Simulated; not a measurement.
Rb2InAgF6:
```yaml
crystal:
  lattice:
    - [0.00000, 4.35612, 4.35612]
    - [4.35612, 0.00000, 4.35612]
    - [4.35612, 4.35612, 0.00000]
  atoms:
    - { symbol: Rb, position: [0.25000, 0.25000, 0.25000] }
    - { symbol: Rb, position: [0.75000, 0.75000, 0.75000] }
    - { symbol: In, position: [0.00000, 0.00000, 0.00000] }
    - { symbol: Ag, position: [0.50000, 0.50000, 0.50000] }
    - { symbol: F, position: [0.23562, 0.23562, 0.76438] }
    - { symbol: F, position: [0.76438, 0.76438, 0.23562] }
    - { symbol: F, position: [0.76438, 0.23562, 0.23562] }
    - { symbol: F, position: [0.23562, 0.76438, 0.76438] }
    - { symbol: F, position: [0.23562, 0.76438, 0.23562] }
    - { symbol: F, position: [0.76438, 0.23562, 0.76438] }
```

Tensor components refer to the Cartesian frame of this cell.

Problem. Give the high-frequency dielectric tensor and the Born effective charge tensors of the independent atoms from DFPT, plane-wave PAW LDA.

Solution. 
ε∞:
```
2.71  0.00  0.00
0.00  2.71  0.00
0.00  0.00  2.71
```
Z* of atom 1 (Rb), rows: field, columns: displacement, in e:
```
1.26  0.00  0.00
0.00  1.26  0.00
0.00  0.00  1.26
```
Z* of atom 3 (In), rows: field, columns: displacement, in e:
```
3.11  0.00  0.00
0.00  3.11  0.00
0.00  0.00  3.11
```
Z* of atom 4 (Ag), rows: field, columns: displacement, in e:
```
1.32  0.00  0.00
0.00  1.32  0.00
0.00  0.00  1.32
```
Z* of atom 5 (F), rows: field, columns: displacement, in e:
```
-0.90   0.00   0.00
 0.00  -0.90   0.00
 0.00   0.00  -1.67
```

Born charges measure polarisation by displacement and can exceed static charges by far.

Space group Fm-3m. The first step of the workflow began from a Materials Project structure, measured or hypothetical; the Crystallography Open Database copy checked does not list it. Its standing as an ambient phase is unchecked. Symmetry was held in the LDA relaxation. At this level the phase is dynamically unstable (imaginary phonons). No spin polarisation was allowed. Spin–orbit coupling is left out wherever it is not named.

Potentials: the later of the program's two PAW sets.
